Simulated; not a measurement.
ScOF in space group P2_1/c (No. 14; Sc on 4e, O on 4e, F on 4e) at seven volumes, the unnamed program at the r²SCAN level (PAW), shape and atoms relaxed at each. One row is withheld.

```json
[
 {"V (Å³/atom)": "10.406", "P (GPa)": "15.47", "gap on the k-mesh (eV)": "5.17"},
 {"V (Å³/atom)": "10.749", "P (GPa)": "10.07", "gap on the k-mesh (eV)": "5.12"},
 {"V (Å³/atom)": "11.092", "P (GPa)": "4.91", "gap on the k-mesh (eV)": "5.08"},
 {"V (Å³/atom)": "11.435", "P (GPa)": "0.00", "gap on the k-mesh (eV)": "5.04"},
 {"V (Å³/atom)": "11.778", "P (GPa)": "-4.31", "gap on the k-mesh (eV)": "4.99"},
 {"V (Å³/atom)": "12.121", "P (GPa)": "?", "gap on the k-mesh (eV)": "?"},
 {"V (Å³/atom)": "12.464", "P (GPa)": "-10.68", "gap on the k-mesh (eV)": "4.87"}
]
```

Problem. Fit the shown pressures and predict the withheld one.

Solution. P = (3/2)B₀(x^(7/2) − x^(5/2))[1 + (3/4)(B′ − 4)(x − 1)] with x = (V₀/V)^(2/3). Least squares on the six rows gives V₀ = 11.443 Å³/atom, B₀ = 144 GPa, B′ = 2.90. At V = 12.121, x = 0.9624 and P = -7.62 GPa. The run itself gave -7.91 GPa.

Problem. Do the same for the gap.

Solution. A parabola in y = ln(V/V₀) gives E_g = 5.04 + (-1.6)y + (-3)y² eV; at y = 0.0576 that is 4.93 eV. The run gave 4.93 eV.

The workflow started from a Materials Project entry (that database holds measured and hypothetical structures alike); the Crystallography Open Database copy checked does not list it. Whether it is the stable phase at ambient conditions was not checked. The cell was relaxed with r²SCAN under the symmetry of its start; of distortions, only those at the zone centre were tested. No spin polarisation was allowed.

Potentials: the later of the program's two PAW sets.
